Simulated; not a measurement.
Q: Each is relaxed and computed with an electronic-structure code at the PBE level (PAW). Which is the only one with a gap?
A) SnS2, P6_3/mmc (Sn on 2c, S on 4f)
B) TiC, P6_3/mmc (Ti on 2c, C on 2d)
C) SiSn, P6_222 (Sn on 3d, Si on 3c)
D) V2Ge, P6_3/mmc (Ge on 2c, V on 2a, V on 2d)

A: A, SnS2, P6_3/mmc (Sn on 2c, S on 4f). SnS2: gap 0.62 eV (indirect); TiC: metal; SiSn: metal; V2Ge: metal. Spin orders computed, not proven ground states: V2Ge, P6_3/mmc (Ge on 2c, V on 2a, V on 2d) ferromagnetic. Constructed cells (a structure type filled with these elements, in neither database checked): SnS2, P6_3/mmc (Sn on 2c, S on 4f); SiSn, P6_222 (Sn on 3d, Si on 3c); V2Ge, P6_3/mmc (Ge on 2c, V on 2a, V on 2d). Typed or built starts, not in the databases checked: TiC, P6_3/mmc (Ti on 2c, C on 2d). Not the usual ambient phase: SnS2, P6_3/mmc (Sn on 2c, S on 4f); TiC, P6_3/mmc (Ti on 2c, C on 2d). Weakly bound layers, chains or molecules computed without a dispersion correction, so cells and soft constants are ill determined: SnS2, P6_3/mmc (Sn on 2c, S on 4f). All cells were relaxed under the symmetry of their starts (and spin orders); stability against distortions was not tested throughout. Rows with no word on spin ran without spin polarisation. Spin–orbit coupling is left out wherever it is not named.

Potentials: the later of the program's two PAW sets.
